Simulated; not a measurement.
## Lattice dynamics at Γ of BaS₂ (C2/c)

Perturbation theory with PBEsol on the PBEsol cell, ground state and force constants on a 6×6×4 mesh. The values are computed, spin-unpolarised, and not measurements.

The symmetry is C2/c (No. 15, monoclinic); a = 9.094 Å, b = 4.700 Å, c = 8.967 Å, β = 117.8° in the conventional setting, 28.26 Å³ an atom. Ba has 8 S at 3.11–3.22 Å; S has 1 S at 2.12 Å and 4 Ba at 3.11–3.22 Å.

```yaml
crystal:
  lattice:
    - [4.54709, -2.34986, 0.00004]
    - [4.54709, 2.34986, 0.00004]
    - [-4.17913, 0.00000, 7.93348]
  atoms:
    - { symbol: Ba, position: [0.86077, 0.13923, 0.25000] }
    - { symbol: Ba, position: [0.13923, 0.86077, 0.75000] }
    - { symbol: S, position: [0.80185, 0.51614, 0.02145] }
    - { symbol: S, position: [0.48386, 0.19815, 0.47855] }
    - { symbol: S, position: [0.19815, 0.48386, 0.97855] }
    - { symbol: S, position: [0.51614, 0.80185, 0.52145] }
```

Optical modes without the longitudinal term:
```csv
ω (cm⁻¹),degeneracy,"IR intensity, summed over the level ((D/Å)²/amu)"
68,1,0.00
82,1,0.00
83,1,1.78
105,1,1.48
133,1,0.00
151,1,6.91
164,1,0.00
164,1,0.00
164,1,6.82
165,1,4.59
177,1,0.00
179,1,0.85
187,1,0.00
449,1,0.00
451,1,0.00
```

The zone-centre optical frequencies run from 68 to 451 cm⁻¹, none imaginary (the rest of the zone wasn't tested). The long-range field leaves the highest mode where it is. By the program's warning the force constants, and with them frequencies and ε⁰, aren't converged on this mesh. Of the real levels 6 are infrared active, the strongest at 151 cm⁻¹.

The clamped-ion dielectric constant comes out as a tensor with principal values 4.62, 5.13, 6.96. With the ions relaxed, ε⁰ is a tensor with principal values 9.0, 10.8, 11.2. Born charges, averaged over directions: Ba +2.64, S -1.32 e.

Wall times: PBE band structure (6 atoms), 19 s; PBE relaxation (6 atoms), 51 s; PBEsol relaxation (6 atoms), 60 s; PBEsol phonon run, 9.8 min. They ran on one thread of AMD EPYC 7R13 (Zen 3). Launch command: `dft run input.yaml --threads 1 --pin off --max-ram 29491MiB --backend cpu --events-out ev --progress --plain --runs-dir out`. The times give a sense of scale, and aren't a controlled comparison. The hosts were shared with other jobs. The program was a development build.
